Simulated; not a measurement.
Task: Ce (fcc (Cu type), Fm-3m) is relaxed with plane-wave PAW PBE+D3(BJ). What lattice parameters of the conventional cell result?

Result: a = 4.592 Å.

Its a lies over 2 % below tabulated measurements, which for a 4f metal can also mean another valence state (as α- against γ-cerium).

The PBE+D3(BJ) relaxation kept the symmetry of its start. The workflow began spin-polarised and lost its moments. The volume lies over 15 % below that of the usual cell of this phase: another minimum, or an error of the functional. The 4f shell is in the valence. No Hubbard U is applied. The pairwise dispersion correction was not fitted to metals. Scalar-relativistic: spin–orbit coupling is off unless named, which matters more the heavier the elements.

Potentials: the earlier of the program's two PAW sets.
